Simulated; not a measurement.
TiN₄Si₂:
```yaml
crystal:
  lattice:
    - [2.92753, 0.00000, 0.00000]
    - [-1.46376, 2.53531, 0.00000]
    - [0.00000, 0.00000, 40.00000]
  atoms:
    - { symbol: N, position: [0.33333, 0.66667, 0.41628] }
    - { symbol: Si, position: [0.66667, 0.33333, 0.42859] }
    - { symbol: N, position: [0.66667, 0.33333, 0.47198] }
    - { symbol: Ti, position: [0.00000, 0.00000, 0.50000] }
    - { symbol: N, position: [0.33333, 0.66667, 0.52802] }
    - { symbol: Si, position: [0.33333, 0.66667, 0.57141] }
    - { symbol: N, position: [0.66667, 0.33333, 0.58372] }
```
The layer is periodic in x and y and isolated along z.

In-plane strain on the r²SCAN+D4-relaxed layer, atoms relaxed; r²SCAN+D4 in a plane-wave PAW code. Band edges on the k-mesh, from the upper vacuum level. Strained cells keep their symmetry and size, so buckling under compression is not allowed; words on stability below refer to the unstrained layer.

| strain x / y (%) | ΔE (meV/atom) | tension xx (N/m) | tension yy (N/m) | thickness (Å) | VBM (eV) | CBM (eV) |
|---|---|---|---|---|---|---|
| -4 / -4 | 76.7 | -31.44 | -31.44 | 6.84 | -6.07 | -5.55 |
| -2 / -2 | 18.4 | -14.48 | -14.48 | 6.77 | -6.12 | -5.37 |
| -1 / 0 | [?] | [?] | [?] | [?] | [?] | [?] |
| 0 / 0 | 0.0 | 0.01 | 0.01 | 6.70 | -6.19 | -5.25 |
| 1 / 0 | 1.7 | 5.11 | 1.39 | 6.68 | -6.18 | -5.24 |
| 2 / 2 | 16.9 | 12.21 | 12.21 | 6.63 | -6.28 | -5.20 |
| 4 / 4 | [?] | [?] | [?] | [?] | [?] | [?] |

Q: Some entries are withheld; supply them.

A: 
- -1 / 0, ΔE (meV/atom): 1.8
- -1 / 0, tension xx (N/m): -5.40
- -1 / 0, tension yy (N/m): -1.42
- -1 / 0, thickness (Å): 6.71
- -1 / 0, VBM (eV): -6.14
- -1 / 0, CBM (eV): -5.28
- 4 / 4, ΔE (meV/atom): 64.5
- 4 / 4, tension xx (N/m): 22.33
- 4 / 4, tension yy (N/m): 22.33
- 4 / 4, thickness (Å): 6.58
- 4 / 4, VBM (eV): -6.39
- 4 / 4, CBM (eV): -5.20

Space group P-3m1 (MA2Z4 (octahedral core, outer Z over the far inner Z)-type). The layer was typed in or built on a layer type; whether it exists free-standing was not checked. The r²SCAN+D4 relaxation kept the symmetry of its start; its stability against distortions is not shown here. The run is not spin-polarised.

Potentials: the later of the program's two PAW sets.

Edges and masses are those of Kohn–Sham bands, whose gap is no quasiparticle gap.
